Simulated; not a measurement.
BaCu$_{2}$S$_{2}$:
```xyz
5
Lattice="-1.9566 1.9566 6.3198 1.9566 -1.9566 6.3198 1.9566 1.9566 -6.3198" Properties=species:S:1:pos:R:3 pbc="T T T"
Ba     0.0000     0.0000     0.0000
Cu     0.0000     1.9566     3.1599
Cu     1.9566     0.0000     3.1599
S      0.0000     0.0000     8.0781
S      0.0000     0.0000     4.5615
```

Relaxed with PBE. Special points in fractions of this cell's reciprocal vectors: Γ (0.000, 0.000, 0.000); X (0.000, 0.000, 0.500); P (0.250, 0.250, 0.250); N (0.000, 0.500, 0.000); M (0.500, 0.500, -0.500); S (0.274, 0.726, -0.274); S0 (-0.274, 0.274, 0.274); R (-0.048, 0.048, 0.500); G (0.500, 0.500, -0.048).

List the band energies nearest the valence-band maximum at these points for plane-wave PAW PBE.

In eV from the valence-band maximum; about four levels below and three above (degenerate sets whole), none deeper than 8.9 eV; points with the same levels are listed once.

```
k                                below                above
-  -----------------------------------  -------------------
Γ                -1.14 -0.04 0.00 0.00       0.58 1.38 3.28
X        -1.77 -1.77 -1.65 -1.04 -0.97       2.28 3.45 4.38
P  -1.77 -1.77 -1.77 -1.77 -1.00 -1.00  2.94 3.14 3.82 3.82
N              -0.75 -0.74 -0.71 -0.37       1.49 2.47 3.50
M        -1.35 -1.35 -1.14 -0.07 -0.07       0.76 2.09 3.26
S              -0.95 -0.77 -0.42 -0.30       1.30 2.12 3.51
R              -1.72 -1.64 -1.01 -0.97       2.39 3.56 4.33
```

Space group I4/mmm. The first step of the workflow began from a Materials Project structure, measured or hypothetical; the Crystallography Open Database copy checked does not list it. COD files the formula under space group No. 33, 62, so this cell is another polymorph or a model. Its standing as an ambient phase is unchecked. The cell was relaxed with PBE under the symmetry of its start; its stability against distortions is not shown here. No spin polarisation was allowed. Spin–orbit coupling is left out wherever it is not named.

Potentials: the later of the program's two PAW sets.
